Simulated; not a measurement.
HgI in space group I4/mmm (No. 139; Hg on 4e, I on 4e) under volume change, plane-wave PAW LDA, shape and atoms relaxed at each volume.

```
V (Å³/atom)  E − E(relaxed) (meV/atom)  P (GPa)
-----------  -------------------------  -------
29.047                            24.6     3.13
30.004                             9.9     1.82
30.962                             2.3     0.80
31.919                             0.0     0.00
32.877                             1.9    -0.60
33.835                             7.1    -1.08
34.792                            14.7    -1.43
```

What does a third-order Birch–Murnaghan fit give for V₀, B₀ and B′?

V₀ = 31.93 Å³/atom, B₀ = 23.2 GPa, B′ = 7.6.

The first step of the workflow began from a Materials Project structure, measured or hypothetical; the Crystallography Open Database files this formula in space group No. 139, but the cells were not matched. Its standing as an ambient phase is unchecked. The cell was relaxed with LDA under the symmetry of its start; whether a distortion lowers the energy is not shown. A crystal of weakly bound molecules computed without a dispersion correction: the cell and the soft elastic constants depend strongly on that. Scalar-relativistic: spin–orbit coupling is off unless named, which matters more the heavier the elements.

Potentials: the later of the program's two PAW sets.
